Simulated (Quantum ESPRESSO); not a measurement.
CaHI (changed cell): field gradients at the nuclei

```xyz
6
Lattice="4.0636 0.0000 0.0000 0.0000 4.0636 0.0000 0.0000 0.0000 9.1563" Properties=species:S:1:pos:R:3 pbc="T T T"
Ca     0.0000     2.0318     1.1885
Ca     2.0318     0.0000     7.9678
H      2.0318     2.0318     0.0000
H      0.0000     0.0000     0.0000
I      0.0000     2.0318     6.3902
I      2.0318     0.0000     2.7661
```
The cell was made here from a computed Materials Project entry: strained by -2 % along the unique axis and by +1 % across it, atoms relaxed (PBE without dispersion, pw.x of a modified build of Quantum ESPRESSO, symmetry kept). The parent is CaHI in P4/nmm; whether this form has been observed was not checked. Stability against distortions was not tested. The layers lie 3.6 Å apart; this gap hangs on dispersion, and neither it nor the stacking was checked against the measured crystal.

Convention: |Vzz| is the largest principal value, η_Q = (Vxx − Vyy)/Vzz, |C_Q| = |eQVzz/h|. Cores are frozen. Ca, I had no test against all-electron runs. Spin–orbit coupling is left out, a limit on I. The structure is static (0 K, no zero-point motion).

Quadrupole moments taken as inputs (sizes, barn, from the tables of PySCF and pymatgen): ⁴³Ca 0.0408, ²H 0.00286, ¹²⁷I 0.696.

**Question.** What do the calculations give at each independent site (field gradients by PBE PAW (JTH datasets; density from pw.x of Quantum ESPRESSO, gradients reconstructed from it by a script), 30 Ha, k-mesh 6×6×3 through Γ)?

**Answer.** 
| site | site symmetry | Vzz (10²¹ V/m²) | η_Q | ∣C_Q∣ (MHz) |
|---|---|---|---|---|
| Ca (atoms 1, 2) | 4mm | 1.52 | 0.00 | 1.50 (⁴³Ca) |
| H (atoms 3, 4) | -4m2 | under 0.2 | – | under 0.013 (²H) |
| I (atoms 5, 6) | 4mm | -2.10 | 0.00 | 35.3 (¹²⁷I) |
